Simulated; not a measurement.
Q: Each is relaxed and computed with plane-wave PAW PBEsol. Which is the only metal?
A) SnSb, rock salt
B) BeS, rock salt
C) Cd2SnO4, Pbam (Cd on 4h, Sn on 2a, O on 4g, O on 4h)
D) AlInSb2, R3m (Al on 3a, In on 3a, Sb on 3a, Sb on 3a)

A: A, SnSb, rock salt. SnSb: metal; Cd2SnO4: gap 0.48 eV; AlInSb2: gap 0.41 eV (direct); BeS: gap 0.94 eV (indirect). Constructed cells (a structure type filled with these elements, in neither database checked): BeS, rock salt. Standing as an ambient phase not checked: SnSb, rock salt; Cd2SnO4, Pbam (Cd on 4h, Sn on 2a, O on 4g, O on 4h); AlInSb2, R3m (Al on 3a, In on 3a, Sb on 3a, Sb on 3a). Perhaps ordered models of mixed-site phases: AlInSb2, R3m (Al on 3a, In on 3a, Sb on 3a, Sb on 3a). Unstable at this level: BeS, rock salt. All cells were relaxed under the symmetry of their starts (and spin orders); stability against distortions was not tested throughout. Scalar-relativistic: spin–orbit coupling is off unless named, which matters more the heavier the elements.

Potentials: the later of the program's two PAW sets.
